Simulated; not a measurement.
ScF₃ (ReO3 type, Pm-3m) at seven volumes, r²SCAN (plane waves, PAW), scaled uniformly. One row is withheld.

```
V (Å³/atom)  P (GPa)  gap on the k-mesh (eV)
-----------  -------  ----------------------
14.928         11.39                    7.54
15.420          6.96                    7.36
15.912             ?                       ?
16.404          0.00                    7.01
16.896         -2.72                    6.84
17.389         -5.04                    6.67
17.881         -7.01                    6.51
```

Problem. Fit the shown pressures and predict the withheld one.

Solution. P = (3/2)B₀(x^(7/2) − x^(5/2))[1 + (3/4)(B′ − 4)(x − 1)] with x = (V₀/V)^(2/3). Least squares on the six rows gives V₀ = 16.404 Å³/atom, B₀ = 98.2 GPa, B′ = 4.38. At V = 15.912, x = 1.0205 and P = 3.20 GPa. The run itself gave 3.20 GPa.

Problem. Do the same for the gap.

Solution. A parabola in y = ln(V/V₀) gives E_g = 7.01 + (-5.7)y + (-1)y² eV; at y = -0.0305 that is 7.18 eV. The run gave 7.18 eV.

The first step of the workflow began from a Materials Project structure, measured or hypothetical; the Crystallography Open Database files this formula in space group No. 221, but the cells were not matched. Whether it is the stable phase at ambient conditions was not checked. The cell was relaxed with r²SCAN under the symmetry of its start; phonons on a q-mesh show weakly imaginary modes. The run is not spin-polarised.

Potentials: the earlier of the program's two PAW sets. The files were generated under PBE; for other functionals the program regenerates the frozen cores, and for LDA and PBEsol the local potential too.
